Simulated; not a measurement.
Ca (fcc (Cu type), Fm-3m) at seven volumes, plane-wave PAW PBEsol, scaled uniformly. One row is withheld.

```tsv
V (Å³/atom)	P (GPa)
36.925	1.94
38.143	1.22
39.360	0.57
40.577	0.00
41.795	?
43.012	-0.96
44.229	-1.35
```

Fit the shown pressures and predict the withheld one.

P = (3/2)B₀(x^(7/2) − x^(5/2))[1 + (3/4)(B′ − 4)(x − 1)] with x = (V₀/V)^(2/3). Least squares on the six rows gives V₀ = 40.577 Å³/atom, B₀ = 17.9 GPa, B′ = 3.01. At V = 41.795, x = 0.9805 and P = -0.51 GPa. The run itself gave -0.51 GPa.

Symmetry was held in the PBEsol relaxation.

Potentials: the earlier of the program's two PAW sets. The files were generated under PBE; for other functionals the program regenerates the frozen cores, and for LDA and PBEsol the local potential too.
